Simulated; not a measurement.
Polymorphs of Re, each relaxed with the unnamed program at the r²SCAN level (PAW):

A: bcc (W type) (Im-3m)
a = b = c = 3.096 Å, α = β = γ = 90.00°

| atom | site | symmetry | x | y | z |
|---|---|---|---|---|---|
| Re | 2a | m-3m | 0.0000 | 0.0000 | 0.0000 |

B: dhcp (α-La type) (P6_3/mmc)
a = b = 2.7589 Å, c = 8.9092 Å, α = β = 90.00°, γ = 120.00°

```tsv
atom	site	symmetry	x	y	z
Re	2a	-3m.	0.0000	0.0000	0.0000
Re	2c	-6m2	0.3333	0.6667	0.2500
```

C: diamond (Fd-3m)
a = b = c = 5.6154 Å, α = β = γ = 90.00°

| atom | site | symmetry | x | y | z |
|---|---|---|---|---|---|
| Re | 8b | -43m | 0.5000 | 0.5000 | 0.5000 |

### Question
Order them by energy per atom at 0 K (lowest first) at the level r²SCAN.

### Answer
B (+0 meV/atom), A (+286 meV/atom), C (+1625 meV/atom)

Typed or built starts, not in the databases checked: C. Not the usual ambient phase: A; B; C. Unstable at this level: C. All cells were relaxed under the symmetry of their starts (and spin orders); stability against distortions was not tested throughout. Rows with no word on spin ran without spin polarisation. Scalar-relativistic: spin–orbit coupling is off unless named, which matters more the heavier the elements.

Energies hold the estimated change up to a 700 eV cutoff; steps of a few meV lie near the error of the meshes.

Potentials: the earlier of the program's two PAW sets.
